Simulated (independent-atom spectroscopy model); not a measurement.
## Ion backscattering of Li₂PdF₆

Material: Li₂PdF₆, density 4.11 g/cm³ (from a DFT-relaxed cell). Calculated for a thin film: kinematic factor at the mean atomic weight, Rutherford cross section in the laboratory frame with L'Ecuyer screening, area = atoms × cross section. Energy loss, isotope splitting and nuclear resonances are left out, resolution is ideal, and atoms about as light as the ion give no peak.

Input settings:

```yaml
task: "rbs"
elements: ["Li", "Pd", "F"]
counts: [2, 1, 6]
density: 4.11   # g/cm^3
ion: "He"
ion_energy: 2.3   # MeV
scattering_angle: 170   # deg
```

Conditions: 2.3 MeV ⁴He ions, scattering angle 170°.

```
energy (keV)  assignment  relative intensity  kinematic factor  cross section (b/sr)
         169          Li                0.39            0.0733               0.00403
         984           F                21.2            0.4278                0.0736
        1981          Pd               100.0            0.8612                  2.08
```

Problem. How do the shares of the listed intensity compare with the atomic fractions?

Solution. Pd: 82.2 % of the intensity, 11.1 % of the atoms; F: 17.4 % of the intensity, 66.7 % of the atoms; Li: 0.3 % of the intensity, 22.2 % of the atoms. The Rutherford cross section grows roughly as Z².
